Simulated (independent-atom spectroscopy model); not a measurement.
**Ion backscattering of Nd₂InAu₂**

Material: Nd₂InAu₂, density 10.447 g/cm³ (from a DFT-relaxed cell). Calculated for a thin film: kinematic factor at the mean atomic weight, Rutherford cross section in the laboratory frame with L'Ecuyer screening, area = atoms × cross section. Energy loss, isotope splitting and nuclear resonances are left out, resolution is ideal, and atoms about as light as the ion give no peak.

Input settings:

```yaml
task: "rbs"
elements: ["Nd", "In", "Au"]
counts: [2, 1, 2]
density: 10.447   # g/cm^3
ion: "He"
ion_energy: 2.3   # MeV
scattering_angle: 170   # deg
```

Conditions: 2.3 MeV ⁴He ions, scattering angle 170°.

```
energy (keV)  assignment  relative intensity  kinematic factor  cross section (b/sr)
        2003          In                19.3            0.8707                  2.36
        2060          Nd                57.9            0.8957                  3.54
        2122          Au               100.0            0.9225                  6.11
```
